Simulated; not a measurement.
BN in space group P6_3/mmc (No. 194; B on 4f, N on 4f), PBE+D3(BJ) (plane waves, PAW), all energies at zero smearing, with the estimated change up to a 700 eV cutoff added, with one set of potentials and settings (totals compare only within such a set). Cell of 8 atoms (4 B, 4 N): -2170.724 eV.

| element | reference phase | E (eV/atom) |
|---|---|---|
| B | R-3m, 12 atoms in the cell | -156.1236 |
| N | P4_2/mnm, 4 atoms in the cell | -384.0790 |

Formation energy per atom, worked out: (-2170.724 − 4×(-156.1236) − 4×(-384.0790))/8 = -1.239 eV/atom (-120 kJ per mol of atoms), at 0 K, without zero-point energy or fitted corrections.

The cell is a constructed one: a structure type filled with these elements. Its sites differ from those of the usual phase in this space group: another stacking or structure type. The PBE+D3(BJ) relaxation kept the symmetry of its start; phonons on a q-mesh show weakly imaginary modes. The volume moved by 57 % from the start of the relaxation. The references are the lowest solids computed at this level, not always the standard phases (solids in place of the gases).

Potentials: the later of the program's two PAW sets.
